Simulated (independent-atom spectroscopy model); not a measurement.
# X-ray reflectivity of Fe / AlAs / GaN

Calculated: specular X-ray reflectivity by Parratt recursion with Névot-Croce roughness and Henke factors; no beam divergence or background; θ is the grazing angle of incidence, not 2θ. Photon energy 8047.8 eV; layers from the top.

```csv
layer,density (g/cm³),thickness (nm),roughness of its top (nm)
Fe,7.22,12.1,0.12
AlAs,3.67,14.7,0.54
GaN,6.15,substrate,0.56
```

```tsv
θ (°)	log₁₀ R
0.09	-0.03
0.13	-0.04
0.17	-0.06
0.21	-0.08
0.25	-0.11
0.29	-0.18
0.33	-0.18
0.37	-0.42
0.41	-0.70
0.45	-0.91
0.49	-1.54
0.53	-2.16
0.57	-1.64
0.61	-1.71
0.65	-1.92
0.69	-1.91
0.73	-2.00
0.77	-2.45
0.81	-3.22
0.85	-2.70
0.89	-2.56
0.93	-2.70
0.97	-2.69
1.01	-2.59
1.05	-2.70
1.09	-3.13
1.13	-3.60
1.17	-3.33
1.21	-3.28
1.25	-3.39
1.29	-3.26
1.33	-3.12
1.37	-3.19
1.41	-3.50
1.45	-3.81
1.49	-3.75
1.53	-3.78
1.57	-3.92
1.61	-3.78
1.65	-3.60
1.69	-3.62
1.73	-3.82
1.77	-4.00
1.81	-4.02
1.85	-4.10
1.89	-4.28
1.93	-4.24
1.97	-4.05
2.01	-4.02
2.05	-4.12
```

The reflectivity stays below one half from 0.37° on. Away from its ends the grid shows 8 minima deeper than 0.02 in log₁₀ R, and log₁₀ R is -4.1 at 2.05°.
